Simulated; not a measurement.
Run, LaP

The input, for the program (plane waves, PAW):

```yaml
crystal:
  lattice:
    - [0.0, 2.957818, 2.957818]
    - [2.957818, 0.0, 2.957818]
    - [2.957818, 2.957818, 0.0]
  atoms:
    - { symbol: P, position: [0.5, 0.5, 0.5] }
    - { symbol: La, position: [0.0, 0.0, 0.0] }
  symmetry: { tolerance: 0.0003 }
kpoints:
  mp_grid: { grid: [10, 10, 10], shift: [0, 0, 0] }
  band_path:
    path:
      - [0.0, 0.0, 0.0]
      - [0.5, 0.0, 0.5]
      - [0.625, 0.25, 0.625]
      - [0.375, 0.375, 0.75]
      - [0.0, 0.0, 0.0]
      - [0.5, 0.5, 0.5]
      - [0.5, 0.25, 0.75]
      - [0.5, 0.0, 0.5]
    npoints: 8
magnetization:
  spin_polarized: false
scf:
  occupations: { method: fermi_dirac, width: 0.1105 }
  lower_state_search: "off"
  max_iter: 200
hamiltonian:
  pseudopotentials: { kind: paw }
  xc: r2scan
basis:
  ecutwfc: 500
  fft_grid_basis: typed
output:
  forces: true
  stress: true
  eigenvalues: true
  bader: true
  populations: true
  elf: true
  write_potential: true
  volumetric_format: npy
  dos:
    e_range: [-12, 8]
    de: 0.05
    projected: { site_lists: { La: [La], P: [P] } }
checkpoint:
  read: saved_state
```

The saved state is an earlier solution for the same cell, perhaps on another mesh. 

Excerpt of what it printed:

```
SCF iter   1: F=-7027.4054 eV  Δρ=3.77e-4  dr2=4.92e-5  dr2_τ=5.69e-3
SCF iter   2: F=-7027.4060 eV  Δρ=1.98e-4  dr2=2.71e-5  dr2_τ=1.22e-5
SCF iter   3: F=-7027.4060 eV  Δρ=1.05e-4  dr2=2.09e-6  dr2_τ=6.08e-6
SCF iter   4: F=-7027.4060 eV  Δρ=2.93e-5  dr2=2.38e-7  dr2_τ=4.39e-7
SCF iter   5: F=-7027.4060 eV  Δρ=1.10e-5  dr2=1.39e-8  dr2_τ=6.56e-8
Free energy (F): -7027.4060 eV
Harris-Foulkes:  -7027.4060 eV  (|F-HF|=1.35e-7)
Internal energy: -7027.3980 eV  (E = F + TS)
E sigma→0 (E₀):  -7027.4020 eV
Entropy (-TS):   -0.0080 eV (-4.001 meV/atom)
Fermi energy:    9.7419 eV
--- Stress (GPa, compression-positive) ---
        6.8353       0.0000       0.0000
        0.0000       6.8353       0.0000
        0.0000       0.0000       6.8353
  P = ⅓ Tr σ = 6.8353 GPa (68.353 kbar)
--- Löwdin populations: 2 sites ---
  site symbol       q [e]
     0      P      5.3827
     1     La     10.5895
  spilling = 0.0017 (of n_electrons = 16.0000)
```

Origin: a known structure type with other elements, at an estimated volume, so it need not be a known compound. Caveats: f levels without a U or exact exchange are poorly placed.

Run time: the run behind this (2 atoms in its input) took 9.5 s on one thread (processor not recorded). The program was a development build.
